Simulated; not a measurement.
Input file for the program:

Input:
```yaml
crystal:
  lattice:
    - [3.8629213628, 0.0, 0.0]
    - [-1.9314606814, 3.345388033, 0.0]
    - [0.0, 0.0, 6.30816]
  atoms:
    - { symbol: Ca, position: [0.3333333333, 0.6666666667, 0.25] }
    - { symbol: Ca, position: [0.6666666667, 0.3333333333, 0.75] }
    - { symbol: F, position: [0.3333333333, 0.6666666667, 0.625] }
    - { symbol: F, position: [0.6666666667, 0.3333333333, 0.125] }
    - { symbol: F, position: [0.6666666667, 0.3333333333, 0.375] }
    - { symbol: F, position: [0.3333333333, 0.6666666667, 0.875] }
kpoints:
  mp_grid: { grid: [7, 7, 4] }
basis: { xc_grid: 2 }
hamiltonian:
  xc: pbesol
  pseudopotentials: { paw: { folder: ./paw }, kind: paw }
scf:
  occupations: { method: gaussian, width: 0.05 }
relax:
  f_tol: 0.02
  max_steps: 150
  cell: {}
output: { eigenvalues: true }
```

Output (shortened):

```
Pseudopotential: Ca, paw, valence charge 10
Pseudopotential: F, paw, valence charge 7
Functional definition: PBEsol
Crystal: 6 atoms, lattice volume = 81.520 Å³
Basis set: ecut = 420 eV, 1617 PW (Γ), exchange–correlation on 54×54×90 points (8 copies of the dense FFT grid, shifted against one another)
Bands: 30, of which v1, the nominal top of the filled ones, is band 24 counted from 1 (23 counted from 0)
Symmetry: 24 space group operations
Space group: P63/mmc (ITA 194), of the structure as read, at distance tolerance 4.3e-5 Å
k-points: 24 of 196
SCF 1 converged in 9 iterations: F = -6791.896942 eV  dr2 = 6.70e-8
relax step   1: F+E_penalty+E_count = -6791.89694193 eV  Δ(F+E_penalty+E_count) = +0.000e0 eV  max|allowed force component| = 1.674e1 eV/Å  Δτ_max = 0.0000 Å  P = +31.256 GPa  Ω = 81.520 Å³  (9 SCF iters, dr2 threshold 1.00e-7 eV, accepted)
Crystal: 6 atoms, lattice volume = 81.514 Å³
Basis set: ecut = 420 eV, 1607 PW (Γ), exchange–correlation on 54×54×90 points (8 copies of the dense FFT grid, shifted against one another)
the search or the solves at the SCF's close seem to have found levels that the self-consistency loop had missed (the run counts 1) …
SCF 2 converged in 7 iterations: F = -6798.894666 eV  dr2 = 6.13e-8
relax step   2: F+E_penalty+E_count = -6798.89466580 eV  Δ(F+E_penalty+E_count) = -6.998e0 eV  max|allowed force component| = 2.441e0 eV/Å  Δτ_max = 0.1706 Å  P = +5.928 GPa  Ω = 81.514 Å³  energy of the carried Pulay correction = +1.277e-5 eV  (7 SCF iters, …
Crystal: 6 atoms, lattice volume = 80.989 Å³
Basis set: ecut = 420 eV, 1583 PW (Γ), exchange–correlation on 54×54×90 points (8 copies of the dense FFT grid, shifted against one another)
SCF 3 converged in 6 iterations: F = -6799.305337 eV  dr2 = 2.69e-8
relax step   3: F+E_penalty+E_count = -6799.30533693 eV  Δ(F+E_penalty+E_count) = -4.107e-1 eV  max|allowed force component| = 1.261e0 eV/Å  Δτ_max = 0.0244 Å  P = +3.833 GPa  Ω = 80.989 Å³  energy of the carried Pulay correction = +1.044e-3 eV  (6 SCF iters, …
Crystal: 6 atoms, lattice volume = 80.910 Å³
Basis set: ecut = 420 eV, 1547 PW (Γ), exchange–correlation on 54×54×90 points (8 copies of the dense FFT grid, shifted against one another)
SCF 4 converged in 6 iterations: F = -6799.511011 eV  dr2 = 6.08e-8
relax step   4: F+E_penalty+E_count = -6799.51101132 eV  Δ(F+E_penalty+E_count) = -2.057e-1 eV  max|allowed force component| = 1.955e-1 eV/Å  Δτ_max = 0.0257 Å  P = +1.392 GPa  Ω = 80.910 Å³  energy of the carried Pulay correction = +1.200e-3 eV  (6 SCF …
Crystal: 6 atoms, lattice volume = 81.683 Å³
Basis set: ecut = 420 eV, 1559 PW (Γ), exchange–correlation on 54×54×90 points (8 copies of the dense FFT grid, shifted against one another)
SCF 5 converged in 6 iterations: F = -6799.520472 eV  dr2 = 3.21e-8
relax step   5: F+E_penalty+E_count = -6799.52047233 eV  Δ(F+E_penalty+E_count) = -9.461e-3 eV  max|allowed force component| = 1.682e-2 eV/Å  Δτ_max = 0.0041 Å  P = -0.056 GPa  Ω = 81.683 Å³  energy of the carried Pulay correction = -3.192e-4 eV  (6 SCF …
Crystal: 6 atoms, lattice volume = 81.651 Å³
SCF 6 converged in 4 iterations: F = -6799.520569 eV  dr2 = 1.03e-8
relax step   6: F+E_penalty+E_count = -6799.52056862 eV  Δ(F+E_penalty+E_count) = -9.629e-5 eV  max|allowed force component| = 5.396e-3 eV/Å  Δτ_max = 0.0005 Å  P = -0.009 GPa  Ω = 81.651 Å³  energy of the carried Pulay correction = -2.557e-4 eV  (4 SCF …
Crystal: 6 atoms, lattice volume = 81.651 Å³
Basis set: ecut = 420 eV, 1559 PW (Γ), exchange–correlation on 50×50×96 points (8 copies of the dense FFT grid, shifted against one another)
SCF 7 converged in 7 iterations: F = -6799.565784 eV  dr2 = 6.34e-12
relax step   7: F+E_penalty+E_count = -6799.56578361 eV  Δ(F+E_penalty+E_count) = -4.521e-2 eV  max|allowed force component| = 1.437e-2 eV/Å  Δτ_max = 0.0000 Å  P = +0.786 GPa  Ω = 81.651 Å³  stress off target by 2.26e0 GPa  SCF on the basis re-selected at …
Crystal: 6 atoms, lattice volume = 81.746 Å³
SCF 8 converged in 5 iterations: F = -6799.577225 eV  dr2 = 4.63e-7
relax step   8: F+E_penalty+E_count = -6799.57722466 eV  Δ(F+E_penalty+E_count) = -1.144e-2 eV  max|allowed force component| = 1.647e-2 eV/Å  Δτ_max = 0.0149 Å  P = +0.275 GPa  Ω = 81.746 Å³  energy of the carried Pulay correction = -2.560e-4 eV  (5 SCF …
Crystal: 6 atoms, lattice volume = 81.886 Å³
Basis set: ecut = 420 eV, 1561 PW (Γ), exchange–correlation on 50×50×96 points (8 copies of the dense FFT grid, shifted against one another)
SCF 9 converged in 5 iterations: F = -6799.577269 eV  dr2 = 6.80e-8
relax step   9: F+E_penalty+E_count = -6799.57726915 eV  Δ(F+E_penalty+E_count) = -4.449e-5 eV  max|allowed force component| = 2.700e-2 eV/Å  Δτ_max = 0.0039 Å  P = +0.083 GPa  Ω = 81.886 Å³  energy of the carried Pulay correction = -5.745e-4 eV  (5 SCF …
Crystal: 6 atoms, lattice volume = 81.945 Å³
SCF 10 converged in 5 iterations: F = -6799.577249 eV  dr2 = 7.65e-9
relax step  10: F+E_penalty+E_count = -6799.57724913 eV  Δ(F+E_penalty+E_count) = +2.002e-5 eV  max|allowed force component| = 2.777e-3 eV/Å  Δτ_max = 0.0020 Å  P = +0.003 GPa  Ω = 81.945 Å³  energy of the carried Pulay correction = -7.022e-4 eV  (5 SCF …
Crystal: 6 atoms, lattice volume = 81.945 Å³
Basis set: ecut = 420 eV, 1561 PW (Γ), exchange–correlation on 50×50×100 points (8 copies of the dense FFT grid, shifted against one another)
SCF 11 converged in 6 iterations: F = -6799.579054 eV  dr2 = 2.96e-11
relax step  11: F+E_penalty+E_count = -6799.57905418 eV  Δ(F+E_penalty+E_count) = -1.805e-3 eV  max|allowed force component| = 3.446e-3 eV/Å  Δτ_max = 0.0000 Å  P = +0.034 GPa  Ω = 81.945 Å³  stress off target by 1.64e-1 GPa  SCF on the basis re-selected at …
Crystal: 6 atoms, lattice volume = 81.905 Å³
SCF 12 converged in 5 iterations: F = -6799.579274 eV  dr2 = 7.89e-9
relax step  12: F+E_penalty+E_count = -6799.57927407 eV  Δ(F+E_penalty+E_count) = -2.199e-4 eV  max|allowed force component| = 1.864e-3 eV/Å  Δτ_max = 0.0022 Å  P = +0.039 GPa  Ω = 81.905 Å³  energy of the carried Pulay correction = +6.909e-5 eV  (5 SCF …
Crystal: 6 atoms, lattice volume = 81.905 Å³
SCF 13 converged in 6 iterations: F = -6799.579279 eV  dr2 = 1.86e-12
relax step  13: F+E_penalty+E_count = -6799.57927864 eV  Δ(F+E_penalty+E_count) = -4.574e-6 eV  max|allowed force component| = 1.958e-3 eV/Å  Δτ_max = 0.0000 Å  P = +0.039 GPa  Ω = 81.905 Å³  stress off target by 5.23e-2 GPa  SCF on the basis re-selected at …
Crystal: 6 atoms, lattice volume = 81.942 Å³
SCF 14 converged in 5 iterations: F = -6799.579204 eV  dr2 = 9.69e-10
relax step  14: F+E_penalty+E_count = -6799.57920375 eV  Δ(F+E_penalty+E_count) = +7.489e-5 eV  max|allowed force component| = 7.066e-5 eV/Å  Δτ_max = 0.0004 Å  P = +0.001 GPa  Ω = 81.942 Å³  energy of the carried Pulay correction = -8.352e-5 eV  (5 SCF …
Crystal: 6 atoms, lattice volume = 81.942 Å³
SCF 15 converged in 5 iterations: F = -6799.579315 eV  dr2 = 1.63e-11
relax step  15: F+E_penalty+E_count = -6799.57931544 eV  Δ(F+E_penalty+E_count) = -1.117e-4 eV  max|allowed force component| = 7.052e-5 eV/Å  Δτ_max = 0.0000 Å  P = +0.002 GPa  Ω = 81.942 Å³  stress off target by 5.13e-3 GPa  SCF on the basis re-selected at …
SCF converged after 5 iterations
Stability not checked: this state was not tested for a lower state beside it, because too few of the mixer's solves of this state at the end of the SCF gave a …
Free energy (F): -6799.579315 eV
Harris-Foulkes:  -6799.579315 eV  (|F-HF|=3.82e-11)
Internal energy: -6799.579315 eV  (E = F + TS)
E sigma→0 (E₀):  -6799.579315 eV
Fermi energy:    6.803427 eV
--- Per-component energies (eV) ---
  E_band       = -364.943314
  E_kinetic    = 1300.892718
  E_local      = -3654.721976  (includes V_loc(G=0)·N_el)
  E_nonlocal   = 531.575491
  E_hartree    = 1301.998046
  E_xc         = -559.923558
  E_vxc        = -711.973069  (∫ρ·V_xc dr)
  E_paw        = -2479.192919  (= ΣΔE_a)
  E_vpaw       = -434.715450  (= ΣTr[D̂ρ^β])
  E_aug_tail   = 0.002777  (compensation charges beyond the density's cutoff)
  E_ewald      = -3240.617253
  E_core_change = 0.407360  (= ΣΔE_core)
  E_smearing   =  0.000000  (= −TS)
  E_closure    = 0.000000  (closes the sum)
  Σ components = -6799.579315   (vs F -6799.579315, Δ=0.00e0)
--- Forces (eV/Å), atoms counted from 1 ---
  atom   1  Ca     0.00000000     0.00000000     0.00000000
  atom   2  Ca     0.00000000     0.00000000     0.00000000
  atom   3  F      0.00000000     0.00000000     0.00007052
  atom   4  F      0.00000000     0.00000000     0.00007052
  atom   5  F      0.00000000     0.00000000    -0.00007052
  atom   6  F      0.00000000     0.00000000    -0.00007052
  max |Σ_I F_I| component: 1.39e-17 eV/Å
--- Stress (GPa, compression-positive) ---
        0.000955       0.000000       0.000000
        0.000000       0.000955       0.000000
        0.000000       0.000000       0.005128
  P = ⅓ Tr σ = 0.0023 GPa (0.023 kbar)
--- Band table (eV; the first three rows and the last of 24) ---
  k-point 0: bands = ["-32.9006", "-32.8855", "-16.5495", "-16.4252", "-15.6643", "-15.1974", "-13.9413", "-13.9413", "-13.9257", "-13.9257", "-13.6981", "-13.1010", "0.7692", "1.7156", "1.8846", "1.8846", "2.2505", "2.2505", "2.6626", "2.6626", "3.3142", …
  k-point 1: bands = ["-32.8984", "-32.8877", "-16.5411", "-16.4529", "-15.5922", "-15.2632", "-13.9390", "-13.9390", "-13.9280", "-13.9280", "-13.6069", "-13.1856", "0.9389", "1.6436", "1.9118", "1.9118", "2.1399", "2.1399", "2.8245", "2.8245", "3.3062", …
  k-point 2: bands = ["-32.8931", "-32.8931", "-16.5064", "-16.5064", "-15.4247", "-15.4247", "-13.9335", "-13.9335", "-13.9335", "-13.9335", "-13.3929", "-13.3929", "1.3327", "1.3327", "1.9974", "1.9974", "1.9974", "1.9974", "3.0929", "3.0929", "3.0929", …
  k-point 23: bands = ["-32.8523", "-32.8523", "-16.5931", "-16.5931", "-15.5085", "-15.5085", "-14.1106", "-14.1106", "-13.8959", "-13.8959", "-13.3641", "-13.3641", "1.3103", "1.3103", "1.4330", "1.4330", "1.8181", "1.8181", "3.2217", "3.2217", "3.2836", …
--- Relaxed structure (11 steps of the walk, 11 accepted, 4 SCFs on fresh bases) ---
  F+E_penalty+E_count = -6799.57931544 eV   max|allowed force component| = 7.052e-5 eV/Å   (the final SCF, on the basis selected at the relaxed cell)
  cell:  # Å, volume = 81.9424 Å³
    - [3.620582231647856, 0.0, 0.0]
    - [-1.810291115823928, 3.135516189097599, 0.0]
    - [0.0, 0.0, 7.21807578544256]
  atoms:
    - { symbol: Ca, position: [0.3333333333333332, 0.6666666666666664, 0.25000000000000006] }
    - { symbol: Ca, position: [0.6666666666666665, 0.3333333333333332, 0.75] }
    - { symbol: F, position: [0.3333333333333332, 0.6666666666666664, 0.592516375115366] }
    - { symbol: F, position: [0.6666666666666665, 0.3333333333333332, 0.09251637511536587] }
    - { symbol: F, position: [0.6666666666666665, 0.3333333333333332, 0.407483624884634] }
    - { symbol: F, position: [0.3333333333333332, 0.6666666666666664, 0.9074836248846344] }
```

Cost: roughly 40 core-seconds on shared cores.

Space group P6_3/mmc. The start of the workflow was typed in or built on a structure type; neither database checked (COD, Materials Project) lists it. It is not the phase usual at ambient conditions (space group No. 225). Symmetry was held in the PBEsol relaxation; its stability against distortions is not shown here.

Potentials: the earlier of the program's two PAW sets. The files were generated under PBE; for other functionals the program regenerates the frozen cores, and for LDA and PBEsol the local potential too.

The program is a plane-wave DFT code.
